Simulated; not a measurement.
InSb:
```xyz
2
Lattice="4.6772 0.0000 0.0000 -2.3386 4.0505 0.0000 0.0000 0.0000 28.0000" Properties=species:S:1:pos:R:3 pbc="T T F"
In     0.0000     2.7004    14.3795
Sb     2.3386     1.3502    13.6205
```
The layer is periodic in x and y and isolated along z.

Relaxed with PBE. Special points in fractions of this cell's reciprocal vectors: Γ (0.000, 0.000, 0.000); M (0.500, 0.000, 0.000); K (0.333, 0.333, 0.000).

Problem. List the band energies nearest the valence-band maximum at these points for plane-wave PAW PBE.

Solution. In eV from the valence-band maximum; about four levels below and three above (degenerate sets whole), none deeper than 8.9 eV; … stands for higher levels left out; points with the same levels are listed once.

```csv
k,below,above
Γ,-2.25 0.00 0.00,0.69 2.90 4.12 4.12
M,-8.16 -4.91 -1.13 -0.47,1.33 2.35 …
K,-7.97 -5.01 -2.31 -0.03,1.35 …
```

Space group P3m1 (buckled honeycomb). The layer was typed in or built on a layer type; whether it exists free-standing was not checked. The PBE relaxation kept the symmetry of its start; its stability against distortions is not shown here. Scalar-relativistic: spin–orbit coupling is off unless named, which matters more the heavier the elements.

Potentials: the later of the program's two PAW sets.
